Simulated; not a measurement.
A run. Input:

Input:
```yaml
crystal:
  lattice:
    - [7.0667275821, 0.0, 0.0]
    - [0.0, 4.6207688776, 0.0]
    - [-0.0268680367, 0.0, 8.0424177638]
  atoms:
    - { symbol: Sr, position: [0.0, 0.0, 0.0] }
    - { symbol: Ca, position: [0.0, 0.5, 0.5] }
    - { symbol: I, position: [0.2483516396, 0.0, 0.3450955476] }
    - { symbol: I, position: [0.7516483604, 0.0, 0.6549044524] }
    - { symbol: I, position: [0.2561775501, 0.5, 0.8210578655] }
    - { symbol: I, position: [0.7438224499, 0.5, 0.1789421345] }
kpoints:
  mp_grid: { grid: [4, 6, 4] }
hamiltonian:
  xc: r2scan
  dispersion: d4
  pseudopotentials: { kind: paw }
scf:
  occupations: { method: gaussian, width: 0.01 }
relax:
  f_tol: 0.01
  max_steps: 60
  cell: { stress_tol: 0.004 }
output: { eigenvalues: true }
```

Output (shortened):

```
Pseudopotential: Sr, paw, valence charge 10
Pseudopotential: Ca, paw, valence charge 10
Pseudopotential: I, paw, valence charge 17
Functional definition: r2SCAN
Crystal: 6 atoms, lattice volume = 262.615 Å³
Basis set: ecut = 500 eV, 6689 PW (Γ), exchange–correlation on 216×144×240 points (64 copies of the dense FFT grid, shifted against one another)
Bands: 53, of which v1, the nominal top of the filled ones, is band 44 counted from 1 (43 counted from 0)
Symmetry: 4 space group operations
Space group: P2/m (ITA 10), of the structure as read, at distance tolerance 6.4e-5 Å
k-points: 40 of 96
SCF iter   1: F=—  HF=-35500.811370 eV  |F-HF|=—  |Δ(HF+E_count)|=         —  Δρ=2.98e-3  dr2=5.96e-2  dr2_τ=8.34e-3  ethr=1.77e-3  ⟨swp⟩=13.2  Hψ=12270  notcnv=0
preconditioner: auto → Resta (q_TF=auto, 2.274 Å⁻¹)
SCF iter   2: F=—  HF=-35500.879904 eV  |F-HF|=—  |Δ(HF+E_count)|=   6.85e-2  Δρ=1.54e-3  dr2=8.44e-3  dr2_τ=4.50e-4  ethr=6.77e-5  ⟨swp⟩=4.0  Hψ=3935  notcnv=0  defer=155
SCF iter   3: F=—  HF=-35500.879168 eV  |F-HF|=—  |Δ(HF+E_count)|=   7.36e-4  Δρ=4.59e-4  dr2=8.34e-4  dr2_τ=4.51e-5  ethr=9.59e-6  ⟨swp⟩=4.0  Hψ=4339  notcnv=0  defer=155
SCF iter   4: F=—  HF=-35500.879186 eV  |F-HF|=—  |Δ(HF+E_count)|=   1.77e-5  Δρ=1.86e-4  dr2=8.50e-5  dr2_τ=4.74e-6  ethr=9.48e-7  ⟨swp⟩=3.0  Hψ=2983  notcnv=0  defer=155
SCF iter   5: F=—  HF=-35500.879270 eV  |F-HF|=—  |Δ(HF+E_count)|=   8.38e-5  Δρ=3.35e-5  dr2=3.69e-6  dr2_τ=2.34e-7  ethr=9.66e-8  ⟨swp⟩=2.0  Hψ=3042  notcnv=0  defer=155
SCF iter   6: F=—  HF=-35500.879271 eV  |F-HF|=—  |Δ(HF+E_count)|=   1.25e-6  Δρ=6.75e-6  dr2=1.30e-7  dr2_τ=1.59e-8  ethr=4.20e-9  ⟨swp⟩=2.8  Hψ=3568  notcnv=0  defer=155
SCF iter   7: F=-35500.879271 eV  HF=-35500.879271 eV  |F-HF|=4.29e-9  |Δ(HF+E_count)|=   1.39e-7  Δρ=2.04e-6  dr2=1.90e-8  dr2_τ=1.50e-9  ethr=1.14e-10  ⟨swp⟩=16.0  Hψ=11709  notcnv=0
SCF 1 converged in 7 iterations: F = -35500.879271 eV  dr2 = 1.90e-8
relax step   1: F+E_penalty+E_count = -35500.87927092 eV  Δ(F+E_penalty+E_count) = +0.000e0 eV  max|allowed force component| = 2.376e-3 eV/Å  Δτ_max = 0.0000 Å  P = -0.002 GPa  Ω = 262.615 Å³  (7 SCF iters, dr2 threshold 1.00e-7 eV, accepted)
Crystal: 6 atoms, lattice volume = 262.532 Å³
Basis set: ecut = 500 eV, 6677 PW (Γ), exchange–correlation on 216×144×240 points (64 copies of the dense FFT grid, shifted against one another)
iter 1 solved again at ethr=6.98e-9 eV; its pass at ethr=3.10e-3 eV (dr2=6.14e-6 eV) is discarded
SCF iter   1: F=—  HF=-35500.879277 eV  |F-HF|=—  |Δ(HF+E_count)|=         —  Δρ=4.01e-5  dr2=8.07e-6  dr2_τ=3.09e-5  ethr=6.98e-9  ⟨swp⟩=3.7  Hψ=10437  notcnv=0
preconditioner: auto → Resta (q_TF=auto, 2.274 Å⁻¹)
SCF iter   2: F=—  HF=-35500.879286 eV  |F-HF|=—  |Δ(HF+E_count)|=   8.61e-6  Δρ=2.30e-5  dr2=7.59e-7  dr2_τ=1.61e-8  ethr=6.98e-9  ⟨swp⟩=3.0  Hψ=4506  notcnv=0
SCF iter   3: F=—  HF=-35500.879286 eV  |F-HF|=—  |Δ(HF+E_count)|=   1.28e-7  Δρ=9.27e-6  dr2=1.39e-7  dr2_τ=4.08e-9  ethr=8.62e-10  ⟨swp⟩=2.0  Hψ=2529  notcnv=0
SCF iter   4: F=—  HF=-35500.879286 eV  |F-HF|=—  |Δ(HF+E_count)|=   2.92e-8  Δρ=1.22e-6  dr2=5.65e-9  dr2_τ=1.58e-10  ethr=1.58e-10  ⟨swp⟩=2.0  Hψ=2853  notcnv=0
SCF iter   5: F=—  HF=-35500.879286 eV  |F-HF|=—  |Δ(HF+E_count)|=   3.25e-9  Δρ=3.95e-7  dr2=5.38e-10  dr2_τ=1.88e-11  ethr=6.42e-12  ⟨swp⟩=3.0  Hψ=4610  notcnv=0
SCF iter   6: F=-35500.879286 eV  HF=-35500.879286 eV  |F-HF|=2.91e-11  |Δ(HF+E_count)|=  2.47e-10  Δρ=9.91e-8  dr2=3.02e-11  dr2_τ=1.13e-12  ethr=1.00e-12  ⟨swp⟩=5.8  Hψ=10470  notcnv=0
SCF 2 converged in 6 iterations: F = -35500.879286 eV  dr2 = 3.02e-11
relax step   2: F+E_penalty+E_count = -35500.87928603 eV  Δ(F+E_penalty+E_count) = -1.511e-5 eV  max|allowed force component| = 5.927e-4 eV/Å  Δτ_max = 0.0014 Å  P = -0.001 GPa  Ω = 262.532 Å³  energy of the carried Pulay correction = +9.424e-6 eV  (6 SCF …
Crystal: 6 atoms, lattice volume = 262.532 Å³
iter 1 solved again at ethr=2.09e-6 eV; its pass at ethr=3.10e-3 eV (dr2=1.84e-3 eV) is discarded
SCF iter   1: F=—  HF=-35500.879214 eV  |F-HF|=—  |Δ(HF+E_count)|=         —  Δρ=3.43e-6  dr2=2.90e-8  dr2_τ=3.16e-9  ethr=2.09e-6  ⟨swp⟩=4.9  Hψ=17762  notcnv=0
preconditioner: auto → Resta (q_TF=auto, 2.274 Å⁻¹)
SCF iter   2: F=—  HF=-35500.879275 eV  |F-HF|=—  |Δ(HF+E_count)|=   6.10e-5  Δρ=1.76e-6  dr2=9.12e-9  dr2_τ=3.39e-9  ethr=3.30e-11  ⟨swp⟩=5.2  Hψ=7138  notcnv=0
SCF iter   3: F=—  HF=-35500.879275 eV  |F-HF|=—  |Δ(HF+E_count)|=   1.35e-9  Δρ=1.13e-6  dr2=3.53e-9  dr2_τ=3.58e-10  ethr=1.04e-11  ⟨swp⟩=1.4  Hψ=2154  notcnv=0
SCF iter   4: F=—  HF=-35500.879275 eV  |F-HF|=—  |Δ(HF+E_count)|=  6.11e-10  Δρ=7.22e-7  dr2=1.34e-9  dr2_τ=1.30e-10  ethr=4.01e-12  ⟨swp⟩=1.2  Hψ=2129  notcnv=0
SCF iter   5: F=—  HF=-35500.879275 eV  |F-HF|=—  |Δ(HF+E_count)|=  2.40e-10  Δρ=3.19e-7  dr2=2.47e-10  dr2_τ=2.51e-11  ethr=1.53e-12  ⟨swp⟩=2.0  Hψ=2538  notcnv=0
SCF iter   6: F=—  HF=-35500.879275 eV  |F-HF|=—  |Δ(HF+E_count)|=  2.18e-11  Δρ=2.15e-7  dr2=1.33e-10  dr2_τ=1.06e-11  ethr=2.80e-13 (applied; sched 1.00e-12)  ⟨swp⟩=1.4  Hψ=2163  notcnv=0
SCF iter   7: F=—  HF=-35500.879275 eV  |F-HF|=—  |Δ(HF+E_count)|=    0.00e0  Δρ=1.67e-7  dr2=7.24e-11  dr2_τ=6.75e-12  ethr=1.51e-13 (applied; sched 1.00e-12)  ⟨swp⟩=1.5  Hψ=2245  notcnv=0
SCF iter   8: F=—  HF=-35500.879275 eV  |F-HF|=—  |Δ(HF+E_count)|=  2.91e-11  Δρ=7.66e-8  dr2=1.49e-11  dr2_τ=1.48e-12  ethr=8.23e-14 (applied; sched 1.00e-12)  ⟨swp⟩=2.0  Hψ=2643  notcnv=0
SCF iter  10: F=-35500.879275 eV  HF=-35500.879275 eV  |F-HF|=0.00e0  |Δ(HF+E_count)|=  7.28e-12  Δρ=9.11e-10  dr2=2.62e-15  dr2_τ=1.51e-16  ethr=1.00e-12  ⟨swp⟩=4.8  Hψ=10313  notcnv=0
SCF 3 converged in 10 iterations: F = -35500.879275 eV  dr2 = 2.62e-15
relax step   3: F+E_penalty+E_count = -35500.87927526 eV  Δ(F+E_penalty+E_count) = +1.077e-5 eV  max|allowed force component| = 5.921e-4 eV/Å  Δτ_max = 0.0000 Å  P = -0.001 GPa  Ω = 262.532 Å³  stress off target by 3.60e-3 GPa  SCF on the basis re-selected at …
basis re-selected at this cell: Δ(F+E_penalty+E_count) = +1.077e-5 eV, ΔP =  0.000 GPa vs the last step
the relaxation is at rest under the 4 symmetry operations that the run kept from its start: a minimum is not shown …
SCF converged after 10 iterations
Free energy (F): -35500.879275 eV
Harris-Foulkes:  -35500.879275 eV  (|F-HF|=0.00e0)
Internal energy: -35500.879275 eV  (E = F + TS)
E sigma→0 (E₀):  -35500.879275 eV
Fermi energy:    5.453781 eV
--- Per-component energies (eV) ---
  E_band       = -1968.857902
  E_kinetic    = 1276.442932
  E_local      = -10387.565127  (includes V_loc(G=0)·N_el)
  E_nonlocal   = -96.426375
  E_hartree    = 4966.268394
  E_xc         = -784.187143
  E_vxc        = -930.407950  (∫ρ·V_xc dr)
  E_paw        = -22936.665549  (= ΣΔE_a)
  E_vpaw       = -1817.413262  (= ΣTr[D̂ρ^β])
  E_aug_tail   = -0.000126  (compensation charges beyond the density's cutoff)
  E_vtau       = 53.975216  (kinetic-family band-sum trace: ∫τ·v_τ [+ j·A + Jᵃ·Aᵃ] dr)
  E_ewald      = -7538.107728
  E_disp       = -0.564064  (pairwise vdW)
  E_core_change = -0.074490  (= ΣΔE_core)
  E_smearing   =  0.000000  (= −TS)
  E_closure    = 0.000000  (closes the sum)
  Σ components = -35500.879275   (vs F -35500.879275, Δ=0.00e0)
  [band-id]    e_kinetic+e_local+e_nonlocal+2·e_hartree+e_vxc+e_vpaw+e_augmentation_tail+e_vtau = -1968.857903   (vs E_band -1968.857902, Δ=-1.10e-6)
--- Forces (eV/Å), atoms counted from 1 ---
  atom   1  Sr     0.00000000     0.00000000     0.00000000
  atom   2  Ca     0.00000000     0.00000000     0.00000000
  atom   3  I     -0.00059205     0.00000000     0.00029306
  atom   4  I      0.00059205     0.00000000    -0.00029306
  atom   5  I     -0.00013867     0.00000000     0.00032530
  atom   6  I      0.00013867     0.00000000    -0.00032530
  max |Σ_I F_I| component: 1.08e-19 eV/Å
--- Stress (GPa, compression-positive) ---
       -0.003198       0.000000       0.001362
        0.000000      -0.002248       0.000000
        0.001362       0.000000       0.000965
  P = ⅓ Tr σ = -0.0015 GPa (-0.015 kbar)
--- Band table (eV; the first three rows and the last of 40) ---
  k-point 0: bands = ["-40.7838", "-40.7837", "-40.7787", "-40.7787", "-40.7780", "-40.7779", "-40.7748", "-40.7747", "-40.7741", "-40.7740", "-40.7721", "-40.7721", "-40.7694", "-40.7693", "-40.7655", "-40.7654", "-40.7606", "-40.7602", "-40.7561", …
  k-point 1: bands = ["-40.7838", "-40.7837", "-40.7787", "-40.7787", "-40.7780", "-40.7779", "-40.7748", "-40.7747", "-40.7741", "-40.7740", "-40.7721", "-40.7721", "-40.7694", "-40.7693", "-40.7655", "-40.7654", "-40.7606", "-40.7602", "-40.7561", …
  k-point 2: bands = ["-40.7837", "-40.7837", "-40.7787", "-40.7787", "-40.7780", "-40.7779", "-40.7748", "-40.7747", "-40.7741", "-40.7740", "-40.7721", "-40.7721", "-40.7693", "-40.7693", "-40.7655", "-40.7654", "-40.7606", "-40.7602", "-40.7561", …
  k-point 39: bands = ["-40.7837", "-40.7836", "-40.7788", "-40.7787", "-40.7780", "-40.7779", "-40.7750", "-40.7747", "-40.7738", "-40.7738", "-40.7722", "-40.7722", "-40.7692", "-40.7692", "-40.7655", "-40.7655", "-40.7604", "-40.7603", "-40.7561", …
--- Relaxed structure (2 steps of the walk, 2 accepted, 1 SCFs on fresh bases) ---
  F+E_penalty+E_count = -35500.87927526 eV   max|allowed force component| = 5.921e-4 eV/Å   (the final SCF, on the basis selected at the relaxed cell)
  cell:  # Å, volume = 262.5320 Å³
    - [7.065324069627609, 0.0, 7.368723072539632e-5]
    - [0.0, 4.620312947569802, 0.0]
    - [-0.026778839386159166, 0.0, 8.042273407291162]
  atoms:
    - { symbol: Sr, position: [0.0, -1.0616821996194025e-70, 0.0] }
    - { symbol: Ca, position: [-2.168404344971009e-19, 0.49999999999999994, 0.49999999999999994] }
    - { symbol: I, position: [0.2483391556275569, 5.345529420184391e-51, 0.3450353762293026] }
    - { symbol: I, position: [0.7516608443724431, 0.0, 0.6549646237706972] }
    - { symbol: I, position: [0.256363310292099, 0.49999999999999994, 0.8210985471779313] }
    - { symbol: I, position: [0.743636689707901, 0.49999999999999994, 0.1789014528220687] }
```

Cost: around 2.9 core-minutes (rough) on shared cores.

The workflow started from a Materials Project entry (that database holds measured and hypothetical structures alike); the Crystallography Open Database copy checked does not list it. With Sr and Ca taken as one species the cell has the higher symmetry P-3m1, so it may be an ordered model of a mixed-site phase. Whether it is the stable phase at ambient conditions was not checked. The cell was relaxed with r²SCAN+D4 under the symmetry of its start; its stability against distortions is not shown here. Scalar-relativistic: spin–orbit coupling is off unless named, which matters more the heavier the elements.

Potentials: the later of the program's two PAW sets.

The program is a plane-wave DFT code.
